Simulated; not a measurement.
With PBEsol in a plane-wave PAW code, Ga in the diamond structure (Fd-3m) relaxes to a = 5.759 Å. Ga has 4 nearest neighbours from 2.49 Å (tetrahedral).

Electronic character: metallic (no gap). Gap from PBEsol with spin–orbit coupling: none (metallic).

The bulk modulus is 44.3 GPa. The relaxed-ion elastic constants in GPa are C11 = 29.7, C12 = 50.4, C44 = -25.0. The highest mode at Γ lies at 180 cm⁻¹.

The start of the workflow was typed in or built on a structure type; neither database checked (COD, Materials Project) lists it. It is not the phase usual at ambient conditions (space group No. 64). Symmetry was held in the PBEsol relaxation. At this level the phase is mechanically unstable. The volume moved by -22 % from the start of the relaxation. As this level gives no gap, shear constants depend on the k-mesh and smearing (Fermi–Dirac, 0.1 eV here). As this level gives no gap, phonon frequencies hold no LO–TO term and depend on the k-mesh and smearing (Fermi–Dirac, 0.1 eV here). Spin–orbit coupling is left out wherever it is not named.

Potentials: the earlier of the program's two PAW sets. The files were generated under PBE; for other functionals the program regenerates the frozen cores, and for LDA and PBEsol the local potential too.
